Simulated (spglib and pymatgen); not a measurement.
## MgSe structure problem

An unreduced description of a crystal follows.

```yaml
crystal:
  lattice:
    - [-2.97152, -2.18568, 6.26739]
    - [2.61571, 2.24374, 4.83548]
    - [-2.11124, 1.61193, -3.25168]
  atoms:
    - { symbol: Mg, position: [0.87694, 0.71373, 0.07012] }
    - { symbol: Mg, position: [0.37694, 0.21373, 0.57012] }
    - { symbol: Se, position: [0.12694, 0.71373, 0.82012] }
    - { symbol: Se, position: [0.62694, 0.21373, 0.32012] }
```

Question: What is the symmetry of this crystal? Give space group, standard cell and sites.

Answer: Cubic, point group -43m, Pearson symbol cF8, zinc blende structure; the primitive cell holds 2 atoms. Sites, in one of the equivalent choices of origin:

Space group F-43m (No. 216); a = b = c = 5.9379 Å, α = β = γ = 90.00°

```csv
atom,site,symmetry,x,y,z
Mg,4a,-43m,0.0000,0.0000,0.0000
Se,4c,-43m,0.2500,0.2500,0.2500
```

Structure: Materials Project mp-13031, relaxed with DFT. (spglib and pymatgen; tolerance 0.01 Å.)
